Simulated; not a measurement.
Consider the following.

Starting cell, hypothetical WSe₂ (rutile):

```yaml
crystal:
  lattice:
    - [6.14462, 0.00000, 0.00000]
    - [0.00000, 6.14462, 0.00000]
    - [0.00000, 0.00000, 3.40221]
  atoms:
    - { symbol: W, position: [0.50000, 0.50000, 0.50000] }
    - { symbol: W, position: [0.00000, 0.00000, 0.00000] }
    - { symbol: Se, position: [0.78735, 0.78735, 0.50000] }
    - { symbol: Se, position: [0.28735, 0.71265, 0.00000] }
    - { symbol: Se, position: [0.71265, 0.28735, 0.00000] }
    - { symbol: Se, position: [0.21265, 0.21265, 0.50000] }
```

In each cell atom 1 (W, nearest neighbour Se at 2.497 Å; its periodic images, 3.4 Å or more away, move with it) moves by s·(0.707, 0.707, 0.000) (towards the nearest neighbour), the rest being held.

These are r2SCAN (plane waves to 500 eV, PAW, scalar-relativistic) values and carry that method's errors. k mesh 6×6×11 (Γ-centred), Fermi-Dirac smearing 0.05 eV. The energy includes the smearing's −TS. Left out: 4 of 11 points, with atoms too close for the PAW data. With partly filled bands, energies and forces of such displacements shift with the k mesh and the smearing. Spin-orbit coupling is left out, though W is heavy. WSe2 is run without spin polarisation. WSe2 was placed on the rutile prototype; in this space group it isn't among the measured cells at hand, so it is a hypothetical phase, unless it forms under other conditions; the measured ambient cells at hand have space group No. 194. WSe2 was relaxed with its symmetry unable to fall. ΔE is measured from the undisplaced structure.

The scan covers s from -0.300 to 0.300 Å in 7 points.

Task: Is this a single well or a double well?

Result: A single well with its minimum at or next to zero displacement.

Task: Is the energy the same for equal positive and negative displacements?

Result: Even: the same for both signs. With its periodic images moving along, the atom's site symmetry in this cell is mmm.

Task: What is the energy change at s = 0.300 Å?

Result: 438 meV/cell.

Task: What force acts on the atom along the line at s = -0.300 Å?

Result: 4.02 eV/Å.

(A displaced cell: forces are minus the slopes of the energy, force constants its curvatures, and phonons follow from these.)
